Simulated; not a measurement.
The cell below belongs to a search over invented structures; it isn't taken from experiment.

Input and command of a plane-wave DFT calculation:

```yaml
crystal:
  lattice:
    - [4.67548678, 0.0, 0.0]
    - [-2.33774339, 4.04909033, 0.0]
    - [0.0, 0.0, 9.18980958]
  atoms:
    - { symbol: Er, position: [0.33333333, 0.66666667, 0.5] }
    - { symbol: I, position: [0.33333333, 0.66666667, 0.0] }
    - { symbol: I, position: [0.0, 0.0, 0.0] }
    - { symbol: I, position: [0.0, 0.0, 0.5] }
basis:
  ecutwfc: 770
kpoints:
  mp_grid: { grid: [4, 4, 2] }
hamiltonian:
  xc: pbe
  pseudopotentials:
    kind: paw
    paw: { Er: "pseudopotentials/pbe/nc/lanthanide_3plus/Er.nc.paw" }
scf:
  occupations: { method: gaussian, width: 0.15 }
  lower_state_search: "off"
output:
  forces: true
  stress: true
  eigenvalues: true
relax:
  adjacent_minimum: "off"
  f_tol: 0.08
  max_steps: 16
  cell: { stress_tol: 0.8 }
```

```bash
dft run input.yaml --threads 1 --pin off --max-ram 2816MiB --backend cpu --events-out ev --progress --plain --runs-dir out
```

Processor: Intel(R) Xeon(R) 6975P-C (Granite Rapids), 1 thread, on a host shared with other jobs.

**Question.** Estimate time, memory and problem size.

**Answer.** About 60 s, peak memory 0.6 GiB. It solves 38 bands at 8 k points (after reduction by symmetry) with about 9477 plane waves (on the last cell), in 87 SCF iterations over 8 ionic steps.

With its 4f electrons in the core of a norm-conserving potential, the lanthanide is trivalent by construction, without f bands, f moments or other valences.
